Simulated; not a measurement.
An input for a plane-wave PAW code:

```yaml
crystal:
  lattice:
    - [-2.3696921535, 2.3696921535, 5.6755467909]
    - [2.3696921535, -2.3696921535, 5.6755467909]
    - [2.3696921535, 2.3696921535, -5.6755467909]
  atoms:
    - { symbol: Bi, position: [0.75, 0.25, 0.5] }
    - { symbol: Bi, position: [0.25, 0.75, 0.5] }
    - { symbol: Bi, position: [0.5, 0.5, 0.0] }
    - { symbol: Pa, position: [0.0, 0.0, 0.0], spin: 0.05 }
basis:
  ecutwfc: 420
  ecutrho_ratio: 4
kpoints:
  mp_grid: { grid: [6, 6, 6] }
hamiltonian:
  xc: pbesol
scf:
  occupations: { method: gaussian, width: 0.05 }
  lower_state_search: "off"
output:
  forces: true
  stress: true
  eigenvalues: true
  populations: true
magnetization:
  spin_polarized: true
relax:
  f_tol: 0.04
  max_steps: 40
  cell: { stress_tol: 0.4, fix: [volume] }
checkpoint:
  read: start.run
```

The folder start.run holds the converged state of an earlier run on the same cell; the run starts from that state's density and uses only the symmetry operations that the state has.

The chain of runs began from a structure of the Materials Project database, expanded in volume; all values here are this work's own. Such entries can be computed or ordered models and not known phases.

Question: What will the run give?

Answer: Energy lowered by 0.9 meV/atom, pressure -7.4 GPa, gap on the mesh zero (metallic), no spin moment left (PBEsol, scalar-relativistic).

What the program printed, in part:

```
band count auto-derived: 39 (N_el = 58.0; filled up to band 29; 35 by the electrons, moments and atoms)
Pseudopotentials: kind: paw
Pseudopotential: Bi, paw, valence charge 15, recommended cutoff 420 eV (normal), Bi.paw
Pseudopotential: Pa, paw, valence charge 13, recommended cutoff 420 eV (normal), Pa.paw
Crystal: 4 atoms, lattice volume = 127.483 Å³
Basis set: ecut = 420 eV, 2475 PW (Γ), exchange–correlation on 90×90×90 points (8 copies of the dense FFT grid, shifted against one another)
Bands: 39, of which v1, the nominal top of the filled ones, is band 29 counted from 1 (28 counted from 0)
Symmetry: 16 space group operations
Space group: I4/mmm (ITA 139), of the structure as read, at distance tolerance 5.0e-5 Å
Magnetic group: BNS 139.531 (UNI 1191), of the structure as read, at distance tolerance 5.0e-5 Å
k-points: 30 of 216
Initial density: read from a saved state, or passed on in memory by an earlier SCF of this step, an earlier step, the calling program or the single point that the run made first
Starting moments: Σ|m| = 0.05 μB on 1 of 4 sites; this step starts from the density that it was given
Initial wavefunctions: pseudopotential atomic-orbital guess
Functional: x = pbesol(κ = 0.804, μ = 0.12346), c = pbesol(β = 0.046)
iter 1 solved again at ethr=2.66e-7 eV; its pass at ethr=3.10e-3 eV (dr2=1.54e-4 eV) is discarded
```

SCF trace (energy estimate counted from the last row; the run made several SCF loops, for ionic steps, more bands or searches for a lower state, numbered loop.iteration):
```
iteration   ΔE (eV)  density residual (eV)
      1.1   3.6e-03                7.63e-9
      1.2   3.6e-03                3.08e-9
      1.3   3.6e-03               1.72e-10
      2.1  -3.3e-04                1.52e-3
      2.2  -1.7e-04                1.01e-3
      2.3  -1.1e-04                3.62e-4
      2.4  -2.8e-05                5.90e-5
      2.5  -1.3e-05                4.85e-6
      2.6  -1.2e-05                2.00e-6
      2.7  -1.2e-05                5.27e-8
      3.1   1.0e-05                1.85e-7
      3.2   2.0e-06                7.77e-8
      3.3   1.0e-06                8.48e-8
      3.4     0.000                1.89e-9
```

```
SCF converged after 4 iterations
Magnetization:  0.0000 μB (29.0000 up, 29.0000 down)
Absolute magnetization: 0.0000 μB (∫|ρ↑−ρ↓|, with the PAW one-centre terms)
Per-site moments (μB) at R_I (Å): [(0.00000, 1.37610), (0.00000, 1.37610), (0.00000, 1.37610), (0.00000, 1.37610)]
Free energy (F): -50193.105124 eV
E sigma→0 (E₀):  -50193.102696 eV
Entropy (-TS):   -0.004856 eV (-1.214 meV/atom)
Fermi energy:    12.325059 eV
--- Forces (eV/Å), atoms counted from 1 ---
  atom   1  Bi     0.00000000     0.00000000     0.00000000
  atom   2  Bi     0.00000000     0.00000000     0.00000000
  atom   3  Bi     0.00000000     0.00000000     0.00000000
  atom   4  Pa     0.00000000     0.00000000     0.00000000
--- Stress (GPa, compression-positive) ---
       -7.404362       0.000000       0.000000
        0.000000      -7.404362       0.000000
        0.000000       0.000000      -7.300926
  P = ⅓ Tr σ = -7.3699 GPa (-73.699 kbar)
--- Relaxed structure (2 steps of the walk, 2 accepted, 1 SCFs on fresh bases) ---
  F+E_penalty+E_count = -50193.10512353 eV   max|allowed force component| = 6.939e-18 eV/Å   (the final SCF, on the basis selected at the relaxed cell)
  cell:  # Å, volume = 127.4828 Å³
    - [-2.35891, 2.35891, 5.72756]
    - [2.35891, -2.35891, 5.72756]
    - [2.35891, 2.35891, -5.72756]
  atoms:
    - { symbol: Bi, position: [0.75, 0.25, 0.50000] }
    - { symbol: Bi, position: [0.25, 0.75, 0.50000] }
    - { symbol: Bi, position: [0.5, 0.5, 0.00000] }
    - { symbol: Pa, position: [0.00000, 0.00000, 0.00000] }
--- Löwdin populations: 4 sites ---
  site symbol       q [e]    m [muB]
     0     Bi     14.9227     0.0000
     1     Bi     14.9227     0.0000
     2     Bi     14.8871     0.0000
     3     Pa     13.1416     0.0000
```

Scalar-relativistic only: spin–orbit splittings of the heavy atoms' levels are missing. The starting moments died out; a magnetic state reached from other starts isn't excluded. The k-mesh is coarse, so small energy differences aren't converged.

Timing: the PBEsol fixed-volume relaxation behind this (4 atoms in its input) took 23 s of wall time on 4 threads (processor not recorded). The program was a development build.
